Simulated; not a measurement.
**AlP in Pm-3m**

```cif
data_AlP
_chemical_formula_sum 'Al1 P1'
_space_group_name_H-M_alt 'Pm-3m'
_space_group_IT_number 221
_space_group_name_Hall '-P 4 2 3'
_cell_length_a 3.11912
_cell_length_b 3.11912
_cell_length_c 3.11912
_cell_angle_alpha 90.000
_cell_angle_beta 90.000
_cell_angle_gamma 90.000
loop_
_atom_site_label
_atom_site_type_symbol
_atom_site_symmetry_multiplicity
_atom_site_Wyckoff_symbol
_atom_site_fract_x
_atom_site_fract_y
_atom_site_fract_z
_atom_site_occupancy
Al1 Al 1 a 0.00000 0.00000 0.00000 1
P1 P 1 b 0.50000 0.50000 0.50000 1
```

Decompose the zone-centre vibrations into irreducible representations and say which are IR or Raman active.

Point group m-3m, 2 atoms in the primitive cell, 6 modes. Γ = 2T1u. Acoustic: T1u. IR active: T1u. Raman active: none. Silent: none. (Labels as in phonopy's character tables, standard setting.)

State what symmetry allows for the dielectric, piezoelectric and elastic tensors.


```
Property                                                                                Value
------------------------  -------------------------------------------------------------------
Point group                                                                              m-3m
Centre of inversion                                                                       yes
Chiral (Sohncke) group                                                                     no
Spontaneous polarisation                                                            forbidden
Dielectric tensor                                       1 independent; non-zero ε11, ε22, ε33
Piezoelectric tensor                                                                 all zero
Elastic tensor            3 independent; non-zero C11, C12, C13, C22, C23, C33, C44, C55, C66
```

(Cartesian frame: a along x, b in the xy plane; Voigt indices.)

Cell and atoms are relaxed ones (PBE, not spin-polarised, no dispersion term). These elements were put into this structure type; it need not be a real phase. Analysis: spglib and pymatgen, 0.01 Å.
